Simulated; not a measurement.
Consider the following.

LaAl$_{2}$Si$_{2}$:
```
CELL_PARAMETERS angstrom
      4.24822     0.00000     0.00000
     -2.12411     3.67906     0.00000
      0.00000     0.00000     6.99356
ATOMIC_POSITIONS crystal
  La 0.00000 0.00000 0.00000
  Al 0.33333 0.66667 0.63704
  Al 0.66667 0.33333 0.36296
  Si 0.33333 0.66667 0.27303
  Si 0.66667 0.33333 0.72697
```

This is the PBE-relaxed structure. Cartesian axes are those of the cell as given.

**Question.** All from the unnamed program at the PBE level (PAW), unless another level is named. Predict the bulk modulus (Birch–Murnaghan fit).

**Answer.** 72.4 GPa.

**Question.** Next, the elastic constants (relaxed ions, GPa)?

**Answer.** C11 = 120, C12 = 40.9, C13 = 53.4, C14 = -16.4, C33 = 127, C44 = 47.6.

**Question.** And the highest zone-centre frequency?

**Answer.** 362 cm^-1.

Space group P-3m1. The workflow started from a Materials Project entry (that database holds measured and hypothetical structures alike); the Crystallography Open Database copy checked does not list it. Whether it is the stable phase at ambient conditions was not checked. The PBE relaxation kept the symmetry of its start; of distortions, only those at the zone centre were tested. As this level gives no gap, shear constants depend on the k-mesh and smearing (Fermi–Dirac, 0.1 eV here). As this level gives no gap, phonon frequencies hold no LO–TO term and depend on the k-mesh and smearing (Fermi–Dirac, 0.1 eV here). Spin–orbit coupling is left out wherever it is not named.

Potentials: the later of the program's two PAW sets.
